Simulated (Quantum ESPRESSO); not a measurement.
HfPbO3, space group P4/mmm (No. 123):

```xyz
5
Lattice="4.1347 0.0000 0.0000 0.0000 4.1347 0.0000 0.0000 0.0000 4.1970" Properties=species:S:1:pos:R:3 pbc="T T T"
Hf     2.0674     2.0674     2.0985
Pb     0.0000     0.0000     0.0000
O      0.0000     2.0674     2.0985
O      2.0674     0.0000     2.0985
O      2.0674     2.0674     0.0000
```
The cell was made here from a computed Materials Project entry: strained by +1 % along the cube axis and by -0.5 % across it, atoms relaxed (PBE without dispersion, pw.x of a modified build of Quantum ESPRESSO, symmetry kept). The parent is HfPbO3 in Pm-3m; whether this form has been observed was not checked. Stability against distortions was not tested. The run has no spin polarisation.

```
site  Wyckoff letter  site symmetry
----  --------------  -------------
Hf                 d          4/mmm
Pb                 a          4/mmm
O1                 e            mmm
O2                 c          4/mmm
```

Cores are frozen. Against all-electron runs on small test molecules, this scheme's |Vzz| missed by −2 to +6 % on O. Hf, Pb had no test against all-electron runs. Spin–orbit coupling is left out, a limit on Hf, Pb.

Task: Where does symmetry force the field gradient to vanish or to be axial, and what does the PAW reconstruction of the field gradient on a scalar-relativistic PBE ground state (Quantum ESPRESSO, JTH datasets) give?

Result: 
| site | by symmetry | Vzz (a.u.) | η_Q |
|---|---|---|---|
| Hf | axial, η = 0 (an axis of order 3 or more) | 0.758 | 0.00 |
| Pb | axial, η = 0 (an axis of order 3 or more) | 0.092 | 0.00 |
| O1 | η is free | -0.259 | 0.19 |
| O2 | axial, η = 0 (an axis of order 3 or more) | -0.204 | 0.00 |
